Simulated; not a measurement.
With plane-wave PAW LDA, MgTe in the NiAs type structure (P6_3/mmc) relaxes to a = 4.137 Å, c = 6.742 Å. Mg has 6 nearest neighbours from 2.92 Å (octahedral); Te has 6 nearest neighbours from 2.92 Å (trigonal prismatic). Its formation energy from the elements is -0.86 eV/atom, with no fitted shifts.

It is gapped at this level: 0.76 eV (indirect). The valence maximum lies at Γ and the conduction minimum at K (2 equivalent valleys). The electron mass is 0.22, 0.32, 0.32 mₑ (principal values). The hole mass is 0.10, 2.1, 2.1 mₑ (principal values).

An equation-of-state fit gives a bulk modulus of 53.1 GPa. The relaxed-ion elastic constants in GPa are C11 = 87.1, C12 = 40.1, C13 = 30.6, C33 = 102, C44 = 22.1. The elastic constants imply a Debye temperature near 252 K. Without the LO–TO term the highest mode at Γ lies at 38.4 meV.

The workflow started from a Materials Project entry (that database holds measured and hypothetical structures alike); the Crystallography Open Database copy checked does not list it. COD files the formula under space group No. 186. Whether it is the stable phase at ambient conditions was not checked. The cell was relaxed with LDA under the symmetry of its start; its stability against distortions is not shown here. The references are the lowest solids computed at this level, not always the standard phases. Scalar-relativistic: spin–orbit coupling is off unless named, which matters more the heavier the elements.

Potentials: the later of the program's two PAW sets.
